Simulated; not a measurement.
One crystal and one scan (energy against volume) at two levels, PBEsol (plane waves to 420 eV, PAW, scalar-relativistic) and PBE (plane waves to 420 eV, PAW, scalar-relativistic), each from its own relaxed cell and on its own mesh. The cell shown is that of PBEsol.

hypothetical Mo (simple cubic)

```xyz
1
Lattice="2.5692 0.0000 0.0000 0.0000 2.5692 0.0000 0.0000 0.0000 2.5692" Properties=species:S:1:pos:R:3 pbc="T T T"
Mo     0.0000     0.0000     0.0000
```

E(V) scan at fixed shape, V₀ the volume above. Symmetry pins the atoms to their sites.

Energies are smeared free energies. Mo is run without spin polarisation. Mo was placed on the given prototype; in this space group it isn't among the measured cells at hand, so it is a hypothetical phase, unless it forms under other conditions; the measured ambient cells at hand have space group No. 229. Mo was relaxed with its symmetry unable to fall. Percentages come from the unrounded values. Both scans cover V/V₀ from 0.900 to 1.100.

Results of PBEsol:

* **Lattice constant a (Å)**: 2.569
* **Pressure at the smallest volume (GPa)**: 27.3
* **Energy cost of the largest compression (meV/atom)**: 132
* **Energy cost of the largest expansion (meV/atom)**: 93
* **Bulk modulus B₀ (third-order Birch-Murnaghan fit) (GPa)**: 207.4
* **Pressure for 5 % compression (fit) (GPa)**: 11.9

Task: Estimate the PBE values.

Result: 
```tsv
quantity	PBE	PBEsol − PBE
Lattice constant a (Å)	2.599	-0.030 (-1.1 %)
Pressure at the smallest volume (GPa)	25.0	+2.3 (+9 %)
Energy cost of the largest compression (meV/atom)	125	+7 (+6 %)
Energy cost of the largest expansion (meV/atom)	88	+5 (+6 %)
Bulk modulus B₀ (third-order Birch-Murnaghan fit) (GPa)	189.7	+17.7 (+9.3 %)
Pressure for 5 % compression (fit) (GPa)	10.9	+1.0 (+9 %)
```

PBEsol gives the higher value for: pressure at the smallest volume; energy cost of the largest compression; energy cost of the largest expansion; bulk modulus B₀; pressure for 5 % compression. PBEsol gives the lower value for: lattice constant a.

(A scan under strain: stresses follow from slopes of the energy per volume, elastic moduli from its curvatures.)
